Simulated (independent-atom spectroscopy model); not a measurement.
**In₅AgSe₈: calculated X-ray and electron spectroscopy data**

Density 5.592 g/cm³ (from a cell in the Crystallography Open Database); formula mass 1310 g/mol; mass fractions In 43.7 %, Ag 8.2 %, Se 48.1 %.

**Electron mean free paths.** Computed with TPP-2M (inelastic) and free-atom Dirac partial waves (elastic, transport); the effective attenuation length for overlayers is L = λ(1 − 0.738 ω) with albedo ω = λ/(λ + λ_tr). The TPP-2M gap parameter is set to 0, which shortens the paths if the solid is an insulator. Both formulas are extrapolated above 2 keV.

TPP-2M valence count per formula unit: 74; free-electron plasmon energy 16.2 eV.

| energy (eV) | inelastic λ (nm) | elastic (nm) | transport (nm) | albedo | attenuation length (nm) |
| --- | --- | --- | --- | --- | --- |
| 100 | 0.530 | 0.478 | 1.28 | 0.294 | 0.415 |
| 500 | 1.31 | 0.918 | 2.98 | 0.306 | 1.01 |
| 1400 | 2.83 | 1.55 | 9.35 | 0.232 | 2.34 |
| 2000 | 3.74 | 1.88 | 14.8 | 0.202 | 3.19 |
| 3000 | 5.19 | 2.37 | 25.9 | 0.167 | 4.55 |
| 5000 | 7.91 | 3.21 | 54.3 | 0.127 | 7.17 |
| 5750 | 8.89 | 3.51 | 67.2 | 0.117 | 8.12 |
| 6890 | 10.3 | 3.94 | 88.5 | 0.105 | 9.55 |

**Photoelectron survey.** Peak areas are calculated for a homogeneous solid (computed cross sections, dipole angular factors, TPP-2M paths, tabulated binding energies of the elements, no chemical shifts). The TPP-2M gap parameter is set to 0, which shortens the paths if the solid is an insulator. Listed are full shells bound by more than 14 eV, with kinetic energy above 150 eV and area above 1 % of the strongest (a doublet is listed only if both partners pass the cuts on binding and kinetic energy, and then whole if its stronger partner passes 1 %); Auger lines and the 2s levels of N, O and F are left out, and shallow levels are bands in real solids.

Conditions: photon energy 1253.6 eV, 60° between source and analyser.

```csv
binding energy (eV),assignment,relative intensity
16.9,In 4d5/2,13.7
17.7,In 4d3/2,9.5
54.6,Se 3d5/2,24.0
55.5,Se 3d3/2,16.4
58.3,Ag 4p3/2,2.5
63.7,Ag 4p1/2,1.2
73.5,In 4p,21.7
97.0,Ag 4s,1.1
122.9,In 4s,6.4
160.7,Se 3p3/2,42.2
166.5,Se 3p1/2,21.6
229.6,Se 3s,18.4
368.3,Ag 3d5/2,17.3
374.0,Ag 3d3/2,11.9
443.9,In 3d5/2,100.0
451.4,In 3d3/2,68.4
573.0,Ag 3p3/2,9.3
603.8,Ag 3p1/2,4.4
665.3,In 3p3/2,45.9
703.2,In 3p1/2,21.0
719.0,Ag 3s,2.9
827.2,In 3s,13.1
```

**X-ray fluorescence.** Calculated with the Sherman equation for a thick sample under monochromatic light: primary fluorescence only, ideal detector. Only a fixed set of main lines is modelled (Kα, Kβ; from Sc Lℓ, Lη, Lα, Lβ1-4,6,15, Lγ1-3; from Gd Mα and Mβ, which are rough), and Siegbahn partners within 80 eV are merged at their weighted mean. Lines under 1 keV or 0.3 % are left out.

Conditions: 17.479 keV photons, incidence 45°, take-off 45° from the surface.

```
energy (keV)  assignment  relative intensity  depth (μm)
       3.286    In Lα1,2                0.36         1.8
      11.208    Se Kα1,2               100.0          11
      12.494    Se Kβ1,3                17.6          13
      12.652      Se Kβ2                0.98          13
```

The depth is the 1/e sampling depth of each line in this geometry.

**Photon attenuation.** Computed as the mass-weighted sum of elemental attenuation coefficients from the Elam tables.

```
hν (keV)  μ/ρ (cm²/g)  half-value layer (mm)  photo (%)  coherent (%)  incoherent (%)
    4.35        789.6                0.00157       99.4           0.5             0.0
     7.8        172.4                0.00719       98.3           1.6             0.0
   8.048        158.7                0.00781       98.3           1.7             0.0
   17.48        48.25                 0.0257       97.4           2.4             0.2
      20        33.61                 0.0369       96.8           2.9             0.3
      40        13.05                 0.0950       96.4           2.7             0.9
      80        2.012                  0.616       88.6           5.6             5.9
     111       0.8668                   1.43       79.6           7.3            13.2
     200       0.2466                   5.03       50.3           8.7            41.0
   661.7      0.07299                   17.0        6.9           2.9            90.2
```
